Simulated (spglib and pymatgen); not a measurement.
Total pair distribution g(r) of the ideal crystal, all pairs weighted alike, broadened by a Gaussian of σ = 0.08 Å:

```
r (Å) | g(r)
      2.9 |  0.00
      3.0 |  0.04
      3.1 | ##### 1.07
      3.2 | ######################## 5.40
      3.3 | ######################### 5.74
      3.4 | ###### 1.28
      3.5 |  0.06
      3.6 |  0.00
      3.7 |  0.00
      3.8 |  0.00
      3.9 |  0.00
      4.0 |  0.00
      4.1 |  0.00
      4.2 |  0.01
      4.3 | # 0.21
      4.4 | ###### 1.47
      4.5 | ################## 4.07
      4.6 | ############################## 6.83
      4.7 | ################# 3.97
      4.8 | ## 0.55
      4.9 |  0.02
      5.0 |  0.00
      5.1 |  0.00
      5.2 |  0.00
      5.3 |  0.05
      5.4 | # 0.20
      5.5 | ## 0.44
      5.6 | ####### 1.71
      5.7 | ######### 1.98
      5.8 | ## 0.50
      5.9 | # 0.20
      6.0 | ##### 1.04
```

### Question
Pick the candidate that matches the pair distribution.
(A) PbS, Cmcm (No. 63), a = 4.1599 Å, b = 11.9826 Å, c = 4.2793 Å, α = β = γ = 90.00°
(B) PbS, Pnma (No. 62), a = 12.0278 Å, b = 4.2250 Å, c = 4.2750 Å, α = β = γ = 90.00°
(C) PbSe, Cmcm (No. 63), a = 4.3098 Å, b = 12.2679 Å, c = 4.4505 Å, α = β = γ = 90.00°
(D) PbI2, P6₃mc (No. 186), a = b = 4.6317 Å, c = 29.2188 Å, α = β = 90.00°, γ = 120.00°

### Answer
D, PbI2, P6₃mc (No. 186), a = b = 4.6317 Å, c = 29.2188 Å, α = β = 90.00°, γ = 120.00°

Other candidates: PbSe, DFT-relaxed, Materials Project mp-1063670; PbS, DFT-relaxed, Materials Project mp-1018115; PbS, DFT-relaxed, Materials Project mp-1078500.

The structure is the DFT-relaxed one (GGA, GGA+U or r2SCAN) of Materials Project entry mp-567542. (spglib and pymatgen; tolerance 0.01 Å.)
